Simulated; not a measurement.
Task: TaSe2 in space group P6_3/mmc (No. 194; Ta on 2b, Se on 4f) is relaxed with plane-wave PAW PBE. What lattice parameters of the conventional cell result?

Result: a = 3.471 Å, c = 14.312 Å.

Task: Give the free coordinates with the occupied sites.

Result: In one choice of origin and axes:

```csv
atom,site,symmetry,x,y,z
Ta,2b,-6m2,0.0000,0.0000,0.2500
Se,4f,3m.,0.3333,0.6667,0.1329
```

Task: Is it a metal or does it have a gap at this level?

Result: No gap at this level.

The workflow started from an entry of the Crystallography Open Database (COD), which files this formula under 5 space groups. Whether it is the stable phase at ambient conditions was not checked. Symmetry was held in the PBE relaxation; its stability against distortions is not shown here. The run is not spin-polarised. The volume moved by 15 % from the start of the relaxation. A crystal of weakly bound layers computed without a dispersion correction: the cell and the soft elastic constants depend strongly on that. Spin–orbit coupling is left out wherever it is not named.

Potentials: the later of the program's two PAW sets.
